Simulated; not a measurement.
input.yaml:

```yaml
crystal:
  lattice:
    - [3.7591504491, 0.0, 0.0]
    - [0.0, 3.7591504491, 0.0]
    - [0.0, 0.0, 5.2442686078]
  atoms:
    - { symbol: C, position: [0.0, 0.0, 0.0] }
    - { symbol: Dy, position: [0.0, 0.0, 0.5], spin: 5.0 }
    - { symbol: "N", position: [0.5, 0.5, 0.5] }
    - { symbol: Th, position: [0.5, 0.5, 0.0] }
basis:
  ecutwfc: 420
  ecutrho_ratio: 4
kpoints:
  mp_grid: { grid: [6, 6, 4] }
hamiltonian:
  xc: lda
scf:
  occupations: { method: gaussian, width: 0.05 }
output:
  forces: true
  stress: true
  eigenvalues: true
  populations: true
magnetization:
  spin_polarized: true
```

Launched as:
```sh
dft run input.yaml --threads 4 --pin off --max-ram 4096MiB --backend cpu --events-out ev --progress --plain --runs-dir out
```

The chain of runs began from a structure of the Materials Project database, expanded in volume; all values here are this work's own. Such entries can be computed or ordered models and not known phases.

Q: What will the run give?

A: Pressure -16.8 GPa, gap on the mesh zero (metallic), site spin moments Dy 4.81 μB (LDA, scalar-relativistic).

What the program printed, in part:

```
Dy: projections on atomic orbitals take those of the free atom [Kr 4d10] 4f10 5s2 5p6 5d0 6s2, of charge +0.00 (hamiltonian.pseudopotentials.projection_atoms); the dataset's partial waves leave at most 3.1e-4 of an orbital's norm unspanned inside its sphere
Pseudopotentials: kind: paw
Pseudopotential: C, paw, valence charge 4, recommended cutoff 420 eV (normal), C.paw
Pseudopotential: Dy, paw, valence charge 20, recommended cutoff 420 eV (normal), Dy.paw
Pseudopotential: N, paw, valence charge 5, recommended cutoff 420 eV (normal), N.paw
Pseudopotential: Th, paw, valence charge 12, recommended cutoff 420 eV (normal), Th.paw
Crystal: 4 atoms, lattice volume = 74.108 Å³
Basis set: ecut = 420 eV, 1465 PW (Γ)
Bands: 28, of which v1, the nominal top of the filled ones, is band 21 counted from 1 (20 counted from 0)
Symmetry: 16 space group operations
Space group: P4/mmm (ITA 123), of the structure as read, at distance tolerance 4.2e-5 Å
Magnetic group: BNS 123.339 (UNI 999), of the structure as read, at distance tolerance 4.2e-5 Å
k-points: 30 of 144
Initial density: superposition of atomic densities (chi_scale 0.1, normalization cell, long waves kept (reshape's long-wave potential 0.01 eV rms))
Starting moments: Σ|m| = 5 μB on 1 of 4 sites
Initial wavefunctions: pseudopotential atomic-orbital guess
Functional: x = slater, c = lda
```

SCF trace (energy estimate counted from the last row; the run made several SCF loops, for ionic steps, more bands or searches for a lower state, numbered loop.iteration):
```
iteration  ΔE (eV)  density residual (eV)  M (μB)
      1.1   -2.189                 8.32e0   4.873
      1.2   -1.053                 1.81e0   4.988
      1.3   -0.421                3.05e-1   4.935
      1.4   -0.279                1.36e-1   4.961
      1.5    0.054                2.49e-2   4.979
      1.6    0.048                1.95e-2   4.994
      1.7    0.064                1.78e-3   4.989
      1.8    0.078                1.12e-2   4.994
      1.9    0.014                8.63e-3   4.972
     1.10  4.4e-03                2.37e-3   4.982
     1.11  2.5e-03                4.05e-3   4.977
     1.12    0.005                1.57e-4   4.981
     1.13    0.005                1.15e-4   4.983
        …        …                      …       …
      4.3  1.1e-04                7.53e-5   4.967
      4.4  1.0e-06                2.27e-6   4.970
      4.5    0.000                4.96e-8   4.970
      4.6    0.000                1.94e-8   4.970
```

```
an SCF along what the orbitals of the run's state read of its open shells (or to have them read: on a GPU, or by another smearing), with 12 of the crystal's symmetry operations given up (56 k-points in place of 30), reached no lower state that the run goes on to. This is no proof of a minimum
SCF converged after 21 iterations
Magnetization: 4.9704 μB (22.9852 up, 18.0148 down)
Absolute magnetization: 4.9725 μB (∫|ρ↑−ρ↓|, with the PAW one-centre terms)
Per-site moments (μB) at R_I (Å): [(0.03982, 1.08163), (4.81213, 1.08163), (0.02391, 1.08163), (0.01314, 1.08163)]
Free energy (F): -23882.718759 eV
E sigma→0 (E₀):  -23882.710211 eV
Entropy (-TS):   -0.017096 eV (-4.274 meV/atom)
Fermi energy:    12.767907 eV
--- Forces (eV/Å), atoms counted from 1 ---
  atom   1  C      0.00000000     0.00000000     0.00000000
  atom   2  Dy     0.00000000     0.00000000     0.00000000
  atom   3  N      0.00000000     0.00000000     0.00000000
  atom   4  Th     0.00000000     0.00000000     0.00000000
--- Stress (GPa, compression-positive) ---
      -16.132394       0.000000       0.000000
        0.000000     -16.015926       0.000000
        0.000000       0.000000     -18.181152
  P = ⅓ Tr σ = -16.7765 GPa (-167.765 kbar)
--- Löwdin populations: 4 sites ---
  site symbol       q [e]    m [muB]
     0      C      4.5171     0.0632
     1     Dy     19.5843     4.7960
     2      N      5.5543     0.0450
     3     Th     11.2509     0.0381
```

Run time: 2 min on 4 threads of Arm Neoverse N1 (shared host), peak memory 1 GiB.

Without a U the open 4f shell is pinned at the Fermi level, an artefact: in the real crystal it splits into occupied and empty levels away from it, and its large orbital moment is missing here. Spin–orbit coupling, which matters for such heavy elements, is left out. The run wasn't fully tested for a lower electronic state. The order of the orbitals lowers the symmetry: the run keeps 8 of the 16 point operations that the cell and its moments have. Site moments are of spin, integrated over atomic spheres. Only parallel moments were tried, so the real magnetic order may be another. The k-mesh is coarse, so small energy differences aren't converged.

The state of the open shells isn't shown to be the lowest, and forces and pressures are less sure for it.
